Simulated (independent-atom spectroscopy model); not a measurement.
## V₄SiSb₂: neutron scattering length density

Material: V₄SiSb₂, density 6.911 g/cm³ (from a DFT-relaxed cell). Computed from tabulated neutron scattering lengths and cross sections; absorption goes as the wavelength, and magnetic scattering is left out.

Input settings:

```yaml
task: "neutron"
elements: ["V", "Si", "Sb"]
counts: [4, 1, 2]
density: 6.911   # g/cm^3
wavelength: 2.5   # A
hydrogen: "none present"
```

Wavelength 2.5 Å.

| Quantity | Value |
| --- | --- |
| Scattering length density | 1.18 × 10⁻⁶ Å⁻² |
| Critical q | 0.00771 Å⁻¹ |
| Absorption coefficient | 0.369 cm⁻¹ |
| Incoherent coefficient | 0.178 cm⁻¹ |
| N × coherent cross section (no crystal structure) | 0.0879 cm⁻¹ |
| 1/e length, absorption and incoherent | 18.3 mm |
| X-ray scattering length density at Cu Kα (rₑNΣf₁, Henke) | 51.4 × 10⁻⁶ Å⁻² |
